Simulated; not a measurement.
YAl₂Si₂ in space group P-3m1 (No. 164; Si on 2d, Al on 2d, Y on 1a) at seven volumes, plane-wave PAW PBE, shape and atoms relaxed at each. One row is withheld.

| V (Å³/atom) | P (GPa) |
|---|---|
| 18.338 | ? |
| 18.942 | 5.53 |
| 19.547 | 2.56 |
| 20.151 | 0.00 |
| 20.756 | -2.19 |
| 21.360 | -4.04 |
| 21.965 | -5.65 |

### Question
Fit the shown pressures and predict the withheld one.

### Answer
P = (3/2)B₀(x^(7/2) − x^(5/2))[1 + (3/4)(B′ − 4)(x − 1)] with x = (V₀/V)^(2/3). Least squares on the six rows gives V₀ = 20.152 Å³/atom, B₀ = 78.5 GPa, B′ = 4.19. At V = 18.338, x = 1.0649 and P = 9.03 GPa. The run itself gave 8.97 GPa.

The workflow started from an entry of the Crystallography Open Database (COD). Its standing as an ambient phase is unchecked. Symmetry was held in the PBE relaxation; whether a distortion lowers the energy is not shown. The run is not spin-polarised.

Potentials: the later of the program's two PAW sets.
